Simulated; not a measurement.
Is this MoW3 stable against decomposition?

Theory: DFT PBE, scalar-relativistic, plane waves, PAW. All cells share a 420 eV cutoff and Γ-centred k meshes spaced at most about 0.3 Å⁻¹ (about 0.25 or finer for metals, 2π included). No spin polarisation.

The zero of energy is the elements' standard structures at the same level; no fitted shifts are applied.

These are static total energies at zero pressure. The k mesh leaves some 4 meV/atom of noise in the energy of each metallic cell. These runs have no spin–orbit coupling, which can matter for W.

The competitors are the elements and 1 reference phase of this chemical system (from databases or known types: MoW), relaxed at the same level; other known phases may be missing.

The candidate was reached from: Mo and W ordered on fcc sites.

```cif
data_structure
_symmetry_space_group_name_H-M 'P4/mmm'
_symmetry_Int_Tables_number 123
_cell_length_a 3.1771
_cell_length_b 3.1771
_cell_length_c 6.3584
_cell_angle_alpha 90.000
_cell_angle_beta 90.000
_cell_angle_gamma 90.000
_cell_volume 64.18
loop_
_atom_site_label
_atom_site_type_symbol
_atom_site_symmetry_multiplicity
_atom_site_Wyckoff_symbol
_atom_site_fract_x
_atom_site_fract_y
_atom_site_fract_z
_atom_site_occupancy
Mo1 Mo 1 a 0.00000 0.00000 0.00000 1
W1 W 2 h 0.50000 0.50000 0.24921 1
W2 W 1 b 0.00000 0.00000 0.50000 1
```

The lowest competing mixture at this composition:

```csv
phase,space group,source,share of atoms,ΔE_f (eV/atom)
W,-,element,0.5000,0.000
MoW,Cmmm (No. 65),Materials Project,0.5000,-0.002
```

Question: What are the hull's energy here, the candidate's formation energy and its margin?

Answer: The hull lies at -0.001 eV/atom, the weighted sum of the last column. The candidate has -0.002 eV/atom, which is level with it within the noise. The candidate matches no cell in the subsets of the Crystallography Open Database and the Materials Project at hand. Checks: no imaginary mode on a 2×2×1 q mesh.
